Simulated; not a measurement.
SnGe (CsCl type, space group No. 221), a = 3.532 Å, b = 3.532 Å, c = 3.532 Å, α = 90.00°, β = 90.00°, γ = 90.00°.

This is the PBEsol-relaxed structure.

**Question.** All from plane-wave PAW PBEsol, unless another level is named. Give the highest zone-centre frequency.

**Answer.** 99 cm⁻¹.

**Question.** Next, the bulk modulus (Birch–Murnaghan fit)?

**Answer.** 65.7 GPa.

Space group Pm-3m (CsCl type). A made-up cell: these elements were put on the sites of a structure type; neither database checked (COD, Materials Project) lists it. Its standing as an ambient phase is unchecked. The PBEsol relaxation kept the symmetry of its start. At this level the phase is mechanically unstable. As this level gives no gap, phonon frequencies hold no LO–TO term and depend on the k-mesh and smearing (Fermi–Dirac, 0.1 eV here). Scalar-relativistic: spin–orbit coupling is off unless named, which matters more the heavier the elements.

Potentials: the earlier of the program's two PAW sets. The files were generated under PBE; for other functionals the program regenerates the frozen cores, and for LDA and PBEsol the local potential too.
